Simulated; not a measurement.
The relaxed structure here is a generated cell of AlPd: the first start was made by placing the elements on the sites of a structure type, and the end was not matched to a known phase here, so it may be hypothetical.

A relaxed structure of AlPd. All values below come from PBEsol (plane waves to 420 eV, PAW, scalar-relativistic).

```xyz
4
Lattice="2.8501 0.0000 0.0000 0.0000 4.6661 0.0000 0.0000 0.0000 4.3572" Properties=species:S:1:pos:R:3 pbc="T T T"
Al     0.0000     0.0000     0.5146
Al     1.4250     2.3330     3.8426
Pd     0.0000     2.3330     1.6593
Pd     1.4250     0.0000     2.6979
```

Problem. Determine the symmetry and give the standard cell with its independent sites.

Solution. Space group Pmmn, origin choice 1 (No. 59); a = 2.8501 Å, b = 4.6661 Å, c = 4.3572 Å, α = β = γ = 90.00°

| atom | site | symmetry | x | y | z |
|---|---|---|---|---|---|
| Al | 2a | mm2 | 0.0000 | 0.0000 | 0.1181 |
| Pd | 2b | mm2 | 0.0000 | 0.5000 | 0.3808 |

Problem. Give the shortest distances between elements (the closest pairs, up to four, under 3.6 Å).

Solution. Al–Pd 2.60 Å; Al–Al 2.85 Å; Pd–Pd 2.85 Å.

| Property | Value |
|---|---|
| Volume per atom | 14.49 Å³ |
| Band gap | zero (metallic) |
| Density of states at the Fermi level | about 0.37 states/eV/atom (0.05 eV Fermi–Dirac broadening, 16×10×11 k-mesh) |

No spin polarisation in the result.

The run could not lose the symmetry of its start: the end is stationary, and may be a saddle point rather than a minimum.
